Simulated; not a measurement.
## Two inputs for CsPbBr3 with Be replacing Cs

This input was run with an electronic-structure code:

```yaml
crystal:
  lattice:
    - [-5.87, 5.87, 5.87]
    - [5.87, -5.87, 5.87]
    - [5.87, 5.87, -5.87]
  atoms:
    - { symbol: Be, position: [0.0, 0.0, 0.0] }
    - { symbol: Cs, position: [0.5, 0.5, 0.0] }
    - { symbol: Cs, position: [0.5, 0.0, 0.5] }
    - { symbol: Cs, position: [0.0, 0.5, 0.5] }
    - { symbol: Pb, position: [0.5, 0.5, 0.5] }
    - { symbol: Pb, position: [0.0, 0.0, 0.5] }
    - { symbol: Pb, position: [0.0, 0.5, 0.0] }
    - { symbol: Pb, position: [0.5, 0.0, 0.0] }
    - { symbol: Br, position: [0.5, 0.25, 0.25] }
    - { symbol: Br, position: [0.0, 0.75, 0.25] }
    - { symbol: Br, position: [0.0, 0.25, 0.75] }
    - { symbol: Br, position: [0.5, 0.75, 0.75] }
    - { symbol: Br, position: [0.25, 0.5, 0.25] }
    - { symbol: Br, position: [0.75, 0.0, 0.25] }
    - { symbol: Br, position: [0.75, 0.5, 0.75] }
    - { symbol: Br, position: [0.25, 0.0, 0.75] }
    - { symbol: Br, position: [0.25, 0.25, 0.5] }
    - { symbol: Br, position: [0.75, 0.75, 0.5] }
    - { symbol: Br, position: [0.75, 0.25, 0.0] }
    - { symbol: Br, position: [0.25, 0.75, 0.0] }
total_charge: 1
kpoints:
  mp_grid: { grid: [2, 2, 2] }
scf:
  occupations: { method: fermi_dirac, width: 0.01 }
hamiltonian:
  xc: pbe
  pseudopotentials: { kind: paw }
  dispersion: d3bjatm
output:
  forces: true
  stress: true
  populations: true
  efg:
    quadrupole_moments_barn: { Be: 0.05288, Cs: -0.00343, Br: 0.2579 }
    contact_densities: true
basis:
  ecutrho_ratio: 4
```

```sh
dft run input.yaml --threads 1 --pin off --max-ram 3072MiB --backend cpu --events-out ev --progress --plain --runs-dir out
```

It converged. Of its output the block on the nuclei alone is shown, without the SCF iterations, energies, forces and stress (one atom of each set):

```
--- PAW observables at the nuclei: V_zz in 10²¹ V/m², potentials from the cell's mean, atoms counted from 1 ---
  atom   1  Be V_zz =    +0.000000   η = 0.0000   by run symmetry: forbidden   C_q = +0.0000 MHz
            electrostatic potential = -235.687649 V   contact ρ = 241.229110 e/Å³
  atom   2  Cs V_zz =    -0.302277   η = 0.0000   by run symmetry: allowed   C_q = +0.0251 MHz
            electrostatic potential = -9371.917471 V   contact ρ = 1900597.654871 e/Å³
  atom   5  Pb V_zz =    +0.189272   η = 0.0000   by run symmetry: allowed
            electrostatic potential = -17471.816515 V   contact ρ = 16532636.434407 e/Å³
  atom   9  Br V_zz =   +29.825320   η = 0.0846   by run symmetry: allowed   C_q = +185.9905 MHz
            electrostatic potential = -4905.545448 V   contact ρ = 293243.697459 e/Å³
```

Task: Can these gradients be trusted, and how do they compare with a run on standard settings?

Result: They agree with the standard run. Against the standard input the change is `basis.ecutrho_ratio`: not typed → 4; `hamiltonian.dispersion`: not typed → d3bjatm. A site carries the number of its first atom; V_zz in 10²¹ V/m².

```csv
site,atom,V_zz standard,η standard,V_zz here,η here
Be,1,0.00,–,0.00,–
Cs,2,-0.30,0.00,-0.30,0.00
Pb,5,0.19,0.00,0.19,0.00
Br,9,29.8,0.08,29.8,0.08
```

All printed values agree. The dispersion term itself leaves the density as it is. SCF iterations: 16 and 16.

On the reference run: The run isn't spin-polarised, and a state with spin may lie lower. The defect repeats with the cell of 20 atoms, so it feels its images: sites between two images don't show the values beside a lone defect, and zeros or small values of η there can come from the images' arrangement. Br carries a gradient in the pure host already, so the values there aren't the defect's effect alone. This high-symmetry form of CsPbBr3 is unstable when cold, to tilts of the octahedra. The symmetry of the cell holds that distortion back, wholly or in part, and it would change the field gradients, the more the larger the distortion. A uniform background compensates the cell's charge. The defect cell has no gap above 0.1 eV on its mesh, so the values can hang on the smearing and the k-mesh. Spin–orbit coupling is left out, which by the program's warning shifts gradients at and beside heavy atoms such as Pb by some per cent, and by up to a factor of two. The neighbours have not yet relaxed around the defect (largest force 0.022 eV/Å), so a real crystal will differ.

Timing: of two timed runs behind this (inputs of 20 atoms), the shorter needed 37 s of wall time and the longer 38 s, on one thread of Arm Neoverse V1. The machines were shared, and the program was a development build.
